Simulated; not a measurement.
## How the vibrations of Al₂Ru change with volume

All numbers below come from DFT LDA, scalar-relativistic, plane waves, PAW. Settings: 420 eV plane-wave cutoff, Γ-centred 18×18×18 mesh, Fermi-Dirac smearing of 0.15 eV. No spin polarisation. Phonons by linear response, acoustic sum rule imposed.

Equilibrium structure at this level:
Space group I4/mmm (No. 139). a = 3.102 Å, b = 3.102 Å, c = 8.342 Å, α = 90.00°, β = 90.00°, γ = 90.00°
```
atom site symmetry x y z
  Al    4e       4mm  0.5000  0.5000  0.1589
  Ru    2a     4/mmm  0.0000  0.0000  0.0000
```

In a metal, frequencies depend on the k mesh and the smearing, soft modes most.

Cells at 0.98 and 1.02 times the equilibrium volume were relaxed in shape and atoms as far as symmetry leaves them free; γ = −d ln ν / d ln V, modes matched by rank.

(1) Give the optical frequencies at Γ (cm⁻¹) at the three volumes and the mode Grüneisen parameters.

(2) What pressures hold the two strained cells, and what bulk modulus follows?

Answers

(1)
```
0.98 V    V  1.02 V     γ  degeneracy
   266  254     243  2.26           1
   275  265     256  1.81           2
   345  333     320  1.87           2
   461  449     438  1.31           1
```

(2) 3.93 GPa at 0.98 V and -3.52 GPa at 1.02 V, so B = −dP/d ln V ≈ 186 GPa.

Wall-clock times, where recorded: LDA fixed-volume relaxation (2 runs, 3 atoms), 21 to 24 s each on one thread of AMD EPYC 9R45 (Zen 5); LDA phonon run (3 runs), 87 to 92 s each on one thread of AMD EPYC 9R45 (Zen 5); LDA cell relaxation (3 atoms), 2.8 min on one thread of AMD EPYC 7571. Each time covers all that its run computed. The hosts were shared, and the program was a development build.
